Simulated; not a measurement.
CsHg and its competing phases

Level of theory: DFT PBE, scalar-relativistic, plane waves, PAW. Settings: cutoff 420 eV, Γ-centred meshes spaced at most about 0.3 Å⁻¹, and about 0.25 Å⁻¹ or finer for metals (2π included), Gaussian smearing. No spin polarisation.

Formation energies are uncorrected and refer to the elements' standard structures at the same level. The references include crystalline Hg.

All energies are static (0 K, no zero-point motion). Spin–orbit coupling, which can matter for Hg, is left out.

The competitors are the elements and 4 reference phases of this chemical system (from databases or known types: Cs5Hg19, CsHg, CsHg2, CsHg3), relaxed at the same level; some compounds that the Crystallography Open Database lists (Cs3Hg20) aren't among them, so the margin is a lower bound.

The candidate was reached from: GeAs type (I4mm), changed on relaxing.

```yaml
crystal:
  lattice:
    - [0.00000, 3.89777, 3.89777]
    - [3.89777, 0.00000, 3.89777]
    - [3.89777, 3.89777, 0.00000]
  atoms:
    - { symbol: Cs, position: [0.50000, 0.50000, 0.50000] }
    - { symbol: Hg, position: [0.00000, 0.00000, 0.00000] }
```

Q: Where does it stand against these competitors?

A: Not the lowest form: another structure of the same formula lies lower. Its formation energy is -0.163 eV/atom. The lowest competing phase at this composition is this:

```csv
phase,space group,source,share of atoms,ΔE_f (eV/atom)
CsHg,P-1 (No. 2),Materials Project,1.0000,-0.248
```

The candidate lies 85 meV/atom above this phase. Its margin to the true hull is at least that. The candidate matches no cell in the subsets of the Crystallography Open Database and the Materials Project at hand. It is metastable at best. Checks: no imaginary mode at Γ (other wave vectors untested). It has the rock salt type.
